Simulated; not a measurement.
Input file for the program:

Input:
```yaml
crystal:
  lattice:
    - [7.2256788075, 0.0, 0.0]
    - [-3.6128394037, 6.2576214069, 0.0]
    - [0.0, 0.0, 3.7748883993]
  atoms:
    - { symbol: Ca, position: [0.0, 0.0, 0.0] }
    - { symbol: As, position: [0.8119457124, 0.1880542876, 0.5] }
    - { symbol: As, position: [0.3761085752, 0.1880542876, 0.5] }
    - { symbol: As, position: [0.8119457124, 0.6238914248, 0.5] }
    - { symbol: As, position: [0.3333333333, 0.6666666667, 0.0] }
    - { symbol: Rh, position: [0.2000516627, 0.7999483373, 0.5] }
    - { symbol: Rh, position: [0.5998966746, 0.7999483373, 0.5] }
    - { symbol: Rh, position: [0.2000516627, 0.4001033254, 0.5] }
    - { symbol: Rh, position: [0.534907063, 0.0698141259, 0.0] }
    - { symbol: Rh, position: [0.534907063, 0.465092937, 0.0] }
    - { symbol: Rh, position: [0.9301858741, 0.465092937, 0.0] }
kpoints:
  mp_grid: { grid: [7, 7, 11] }
  band_path:
    path:
      - [[0.0, 0.0, 0.0], [0.5, 0.0, 0.0], [0.3333333333, 0.3333333333, 0.0], [0.0, 0.0, 0.0], [0.0, 0.0, 0.5], [0.5, 0.0, 0.5], [0.3333333333, 0.3333333333, 0.5], [0.0, 0.0, 0.5]]  # Γ-M-K-Γ-A-L-H-A
      - [[0.5, 0.0, 0.5], [0.5, 0.0, 0.0]]  # L-M
      - [[0.3333333333, 0.3333333333, 0.5], [0.3333333333, 0.3333333333, 0.0]]  # H-K
    npoints: 12
hamiltonian:
  xc: r2scan
  pseudopotentials: { kind: paw }
scf:
  n_extra_bands: 22
  convergence: { dr2_threshold: 0.0000000001 }
  occupations: { method: gaussian, width: 0.05 }
checkpoint: { write: metal.run }
output:
  forces: true
  stress: true
  eigenvalues: true
  cutoff_correction: 700 eV
  dos:
    e_range: [-15.0, 12.0]
    de: 0.05
    nscf_kmesh: { grid: [10, 10, 17] }
    projected: { site_lists: { cell: [As, Ca, Rh] } }
```

Output (shortened):

```
Pseudopotential: Ca, paw, valence charge 10
Pseudopotential: As, paw, valence charge 15
Pseudopotential: Rh, paw, valence charge 17
Functional definition: r2SCAN
Crystal: 11 atoms, lattice volume = 170.684 Å³
Basis set: ecut = 500 eV, 4339 PW (Γ), exchange–correlation on 216×216×120 points (64 copies of the dense FFT grid, shifted against one another)
Bands: 108, of which v1, the nominal top of the filled ones, is band 86 counted from 1 (85 counted from 0)
Symmetry: 12 space group operations
Space group: P-6m2 (ITA 187), of the structure as read, at distance tolerance 5.5e-5 Å
k-points: 48 of 539 (time reversal used)
SCF iter   1: F=—  HF=-59779.318328 eV  |F-HF|=—  |Δ(HF+E_count)|=         —  Δρ=8.37e-3  dr2=1.27e-1  dr2_τ=8.75e-2  ethr=1.77e-3  ⟨swp⟩=6.0  Hψ=19899  notcnv=0  defer=140
preconditioner: auto → Kerker (q_TF=auto, 2.732 Å⁻¹)
SCF iter   2: F=—  HF=-59779.470401 eV  |F-HF|=—  |Δ(HF+E_count)|=   1.52e-1  Δρ=5.02e-3  dr2=4.29e-2  dr2_τ=2.92e-3  ethr=7.38e-5  ⟨swp⟩=2.0  Hψ=8256  notcnv=0  defer=718
SCF iter   3: F=—  HF=-59779.469184 eV  |F-HF|=—  |Δ(HF+E_count)|=   1.22e-3  Δρ=2.23e-3  dr2=1.65e-2  dr2_τ=9.15e-4  ethr=2.49e-5  ⟨swp⟩=2.1  Hψ=6668  notcnv=0  defer=718
SCF iter   4: F=—  HF=-59779.468072 eV  |F-HF|=—  |Δ(HF+E_count)|=   1.11e-3  Δρ=1.33e-3  dr2=6.98e-3  dr2_τ=4.78e-4  ethr=9.57e-6  ⟨swp⟩=2.0  Hψ=5707  notcnv=0  defer=718
SCF iter   5: F=—  HF=-59779.467425 eV  |F-HF|=—  |Δ(HF+E_count)|=   6.46e-4  Δρ=5.71e-4  dr2=9.35e-4  dr2_τ=3.22e-5  ethr=4.06e-6  ⟨swp⟩=2.1  Hψ=5090  notcnv=0  defer=718
SCF iter   6: F=—  HF=-59779.467346 eV  |F-HF|=—  |Δ(HF+E_count)|=   7.92e-5  Δρ=1.76e-4  dr2=1.00e-4  dr2_τ=6.13e-6  ethr=5.44e-7  ⟨swp⟩=2.0  Hψ=7387  notcnv=0  defer=718
SCF iter   7: F=—  HF=-59779.467336 eV  |F-HF|=—  |Δ(HF+E_count)|=   1.05e-5  Δρ=7.77e-5  dr2=2.02e-5  dr2_τ=6.79e-7  ethr=5.82e-8  ⟨swp⟩=2.0  Hψ=7384  notcnv=0  defer=718
SCF iter   8: F=—  HF=-59779.467337 eV  |F-HF|=—  |Δ(HF+E_count)|=   9.16e-7  Δρ=2.59e-5  dr2=1.61e-6  dr2_τ=4.55e-8  ethr=1.17e-8  ⟨swp⟩=2.0  Hψ=7434  notcnv=0  defer=718
SCF iter  15: F=-59779.467573 eV  HF=-59779.467573 eV  |F-HF|=1.46e-11  |Δ(HF+E_count)|=  1.46e-11  Δρ=9.67e-8  dr2=2.55e-11  dr2_τ=1.38e-12  ethr=1.00e-12  ⟨swp⟩=9.9  Hψ=21564  notcnv=0
SCF 1 converged in 15 iterations: F = -59779.467573 eV  dr2 = 2.55e-11
NSCF: frozen V_eff on 111 k-points
NSCF: frozen V_eff on 126 k-points
SCF converged after 15 iterations
Free energy (F): -59779.467573 eV
Harris-Foulkes:  -59779.467573 eV  (|F-HF|=1.46e-11)
Internal energy: -59779.461840 eV  (E = F + TS)
E sigma→0 (E₀):  -59779.464706 eV
Entropy (-TS):   -0.005733 eV (-0.521 meV/atom)
Estimated correction to a cutoff of 700 eV: -0.010581 eV
Fermi energy:    17.927152 eV
--- Per-component energies (eV) ---
  E_band       = -1655.596684
  E_kinetic    = 4156.028836
  E_local      = -17982.907213  (includes V_loc(G=0)·N_el)
  E_nonlocal   = -466.458132
  E_hartree    = 7881.650737
  E_xc         = -1740.557872
  E_vxc        = -2427.030713  (∫ρ·V_xc dr)
  E_paw        = -29896.967937  (= ΣΔE_a)
  E_vpaw       = -856.831291  (= ΣTr[D̂ρ^β])
  E_aug_tail   = 0.003766  (compensation charges beyond the density's cutoff)
  E_vtau       = 158.296406  (kinetic-family band-sum trace: ∫τ·v_τ [+ j·A + Jᵃ·Aᵃ] dr)
  E_ewald      = -21721.983973
  E_core_change = -8.270053  (= ΣΔE_core)
  E_smearing   = -0.005733  (= −TS)
  E_closure    =  0.000000  (closes the sum)
  Σ components = -59779.467573   (vs F -59779.467573, Δ=0.00e0)
  [band-id]    e_kinetic+e_local+e_nonlocal+2·e_hartree+e_vxc+e_vpaw+e_augmentation_tail+e_vtau = -1655.596866   (vs E_band -1655.596684, Δ=-1.82e-4)
--- Forces (eV/Å), atoms counted from 1 ---
  atom   1  Ca     0.00000000     0.00000000     0.00000000
  atom   2  As    -0.00247660     0.00142987     0.00000000
  atom   3  As     0.00247660     0.00142987     0.00000000
  atom   4  As     0.00000000    -0.00285973     0.00000000
  atom   5  As     0.00000000     0.00000000     0.00000000
  atom   6  Rh    -0.00077818     0.00044928     0.00000000
  atom   7  Rh     0.00077818     0.00044928     0.00000000
  atom   8  Rh     0.00000000    -0.00089857     0.00000000
  atom   9  Rh     0.00000000    -0.00028691     0.00000000
  atom  10  Rh    -0.00024847     0.00014345     0.00000000
  atom  11  Rh     0.00024847     0.00014345     0.00000000
  max |Σ_I F_I| component: 4.35e-17 eV/Å
--- Stress (GPa, compression-positive) ---
       -0.003581       0.000000       0.000000
        0.000000      -0.003581       0.000000
        0.000000       0.000000       0.004107
  P = ⅓ Tr σ = -0.0010 GPa (-0.010 kbar)
--- Band table (eV; the first three rows and the last of 48) ---
  k-point 0: bands = ["-62.9002", "-62.8834", "-62.8834", "-62.8290", "-62.8187", "-62.8187", "-30.1517", "-30.0962", "-30.0962", "-30.0895", "-30.0868", "-30.0510", "-30.0510", "-30.0376", "-30.0376", "-30.0374", "-29.9715", "-29.9715", "-29.9190", …
  k-point 1: bands = ["-62.8999", "-62.8833", "-62.8833", "-62.8293", "-62.8188", "-62.8188", "-30.1521", "-30.1014", "-30.1014", "-30.0962", "-30.0802", "-30.0518", "-30.0518", "-30.0348", "-30.0326", "-30.0326", "-29.9714", "-29.9714", "-29.9205", …
  k-point 2: bands = ["-62.8992", "-62.8831", "-62.8831", "-62.8299", "-62.8189", "-62.8189", "-30.1531", "-30.1126", "-30.1126", "-30.1030", "-30.0739", "-30.0550", "-30.0550", "-30.0271", "-30.0208", "-30.0208", "-29.9710", "-29.9710", "-29.9246", …
  k-point 47: bands = ["-62.8965", "-62.8824", "-62.8823", "-62.8318", "-62.8193", "-62.8193", "-30.1501", "-30.1362", "-30.1359", "-30.1101", "-30.0675", "-30.0481", "-30.0431", "-30.0060", "-29.9948", "-29.9932", "-29.9891", "-29.9816", "-29.9737", …
```

Cost: around 13 core-minutes (rough) on shared cores.

The workflow started from a Materials Project entry (that database holds measured and hypothetical structures alike); the Crystallography Open Database files this formula in space group No. 187, but the cells were not matched. Whether it is the stable phase at ambient conditions was not checked. The r²SCAN relaxation kept the symmetry of its start; whether a distortion lowers the energy is not shown. No spin polarisation was allowed. Spin–orbit coupling is left out wherever it is not named.

Potentials: the later of the program's two PAW sets.

The program is a plane-wave DFT code.
